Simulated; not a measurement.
BeS (zinc blende, space group No. 216) under volume change, the unnamed program at the PBEsol level (PAW), scaled uniformly.

```tsv
V (Å³/atom)	E − E(relaxed) (meV/atom)	P (GPa)	gap on the k-mesh (eV)
12.877	40.4	10.95	2.67
13.302	17.1	6.77	2.76
13.726	4.1	3.14	2.84
14.151	0.0	0.01	2.91
14.575	3.7	-2.71	2.97
15.000	14.0	-5.07	3.03
15.424	30.2	-7.11	3.09
```

Task: What does a third-order Birch–Murnaghan fit give for V₀, B₀ and B′?

Result: V₀ = 14.15 Å³/atom, B₀ = 97.1 GPa, B′ = 3.8.

Task: How does the gap respond to pressure near equilibrium?

Result: dE_g/d ln V ≈ 2.3 eV, so dE_g/dP = −(dE_g/d ln V)/B₀ ≈ -23 meV/GPa (for the gap sampled on this mesh).

Space group F-43m (zinc blende). Symmetry was held in the PBEsol relaxation.

Potentials: the earlier of the program's two PAW sets. The files were generated under PBE; for other functionals the program regenerates the frozen cores, and for LDA and PBEsol the local potential too.
